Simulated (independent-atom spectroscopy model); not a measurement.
Angle-resolved photoemission from 1.6 nm Ir on InP

Simulated: angle-resolved photoelectron peak ratio of a uniform film on a substrate, with effective attenuation lengths from TPP-2M inelastic mean free paths (nominal band gaps) corrected for elastic scattering by the single-scattering albedo, Dirac-Hartree-Slater cross sections, magic-angle geometry in the dipole approximation. Angles are from the surface normal. Film Ir (21.12 g/cm³) on InP (4.81 g/cm³), photon energy 1253.6 eV, peaks Ir 4d5/2 (film) and In 3d5/2 (substrate).

Attenuation lengths: 0.884 nm for the film peak in the film, 0.786 nm for the substrate peak in the film and 1.61 nm in the substrate.

The ratio is R = R∞·[1 − exp(−d/(L_f cos θ))]/exp(−d/(L_s cos θ)), with L_f and L_s the first two lengths and R∞ = 1.257 the ratio of the bulk signals, which holds the third.

```tsv
emission angle (°)	film/substrate ratio
0	8.05
10	8.35
20	9.37
30	11.6
40	16.2
45	20.6
50	28.0
55	41.9
```
